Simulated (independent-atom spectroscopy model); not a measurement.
**X-ray reflectivity of Bi₂Se₃ / CaF₂ / InP / Sn / MgO**

Model calculation of the specular X-ray reflectivity by Parratt recursion with Névot-Croce roughness and Henke factors; no beam divergence or background; θ is the grazing angle of incidence, not 2θ. Photon energy 8047.8 eV; layers from the top.

```
 layer  density (g/cm³)  thickness (nm)  roughness of its top (nm)
Bi₂Se₃              6.1            2.01                       0.29
  CaF₂             2.84            9.76                       0.56
   InP             4.21            36.3                       0.32
    Sn             6.56            2.76                       0.29
   MgO             3.58       substrate                       0.78
```

```
θ (°)  log₁₀ R
 0.07    -0.02
 0.09    -0.02
 0.11    -0.03
 0.13    -0.03
 0.15    -0.04
 0.17    -0.05
 0.19    -0.06
 0.21    -0.07
 0.23    -0.10
 0.25    -0.15
 0.27    -0.33
 0.29    -1.27
 0.31    -2.00
 0.33    -1.34
 0.35    -1.40
 0.37    -1.56
 0.39    -1.20
 0.41    -1.35
 0.43    -1.79
 0.45    -1.50
 0.47    -1.43
 0.49    -1.84
 0.51    -2.27
 0.53    -1.81
 0.55    -1.84
 0.57    -2.48
 0.59    -2.60
 0.61    -2.04
 0.63    -2.11
 0.65    -2.80
 0.67    -2.54
 0.69    -2.08
 0.71    -2.12
 0.73    -2.60
 0.75    -2.67
 0.77    -2.22
 0.79    -2.18
 0.81    -2.53
 0.83    -3.01
 0.85    -2.56
 0.87    -2.40
 0.89    -2.65
 0.91    -3.35
 0.93    -3.02
 0.95    -2.69
 0.97    -2.82
 0.99    -3.42
 1.01    -3.31
 1.03    -2.85
 1.05    -2.84
```

The reflectivity stays below one half from 0.27° on. Away from its ends the grid shows 10 minima deeper than 0.02 in log₁₀ R, and log₁₀ R is -2.8 at 1.05°.
